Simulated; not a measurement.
# Magnetic orders of Cs$_{2}$MnS$_{2}$

Level of theory: DFT PBE, scalar-relativistic, plane waves, PAW.

```
Cs Mn S
1.0
    -3.79450    6.89050    3.20700
     3.79450   -6.89050    3.20700
     3.79450    6.89050   -3.20700
Cs Mn S
4 2 4
Direct
  0.15040 0.34280 0.49320
  0.84960 0.65720 0.50680
  0.34960 0.84280 0.19240
  0.65040 0.15720 0.80760
  0.25000 0.25000 0.00000
  0.75000 0.75000 0.00000
  0.90470 0.17790 0.08260
  0.09530 0.82210 0.91740
  0.59530 0.67790 0.27320
  0.40470 0.32210 0.72680
```

```
plane-wave cutoff                               : 420 eV
Γ-centred k-mesh                                : 6×6×6
occupation rule                                 : Gaussian smearing, 0.02 eV
list of starting moments (μB, in atom order)    : 0 0 0 0 4 4 0 0 0 0
check for lower electronic states after the SCF : on
```

Signs run over the atoms with starting moments. The large starts are 0 0 0 0 5 5 0 0 0 0 μB. The small starts are 0 0 0 0 0.5 0.5 0 0 0 0 μB. Site moments are spin moments in atom-centred spheres that scale with the neighbour distance. The states are those that the runs reached from these starts; a lower one can exist.

Question: Starts tried: no spin; ferromagnetic; large parallel starting moments; antiferromagnetic in the cell, signs +-; small parallel starting moments. Which state comes out lowest, and what are the moments?

Answer: The lowest state is antiferromagnetic, reached from the start “antiferromagnetic in the cell, signs +-”, with site moments (μB) Mn +3.97, Mn -3.97.

```
                                  start ends energy above lowest (meV/atom) site moments (μB) gap on mesh (eV) P (GPa)
                                no spin non-magnetic                             484               none over 0.05             metal     -4.6
                          ferromagnetic ferromagnetic                            43.5  Mn +4.11 (×2), S +0.09 (×4)              1.20     -0.1
        large parallel starting moments ferromagnetic                            43.5  Mn +4.11 (×2), S +0.09 (×4)              1.20     -0.1
antiferromagnetic in the cell, signs +-  antiferromagnetic                            0.00           Mn +3.97, Mn -3.97              2.07     -0.9
        small parallel starting moments ferromagnetic                            43.5  Mn +4.11 (×2), S +0.09 (×4)              1.20     -0.1
```

Cost: 5 runs of about 19 core-minutes in all, on Arm Neoverse V1 (shared hosts).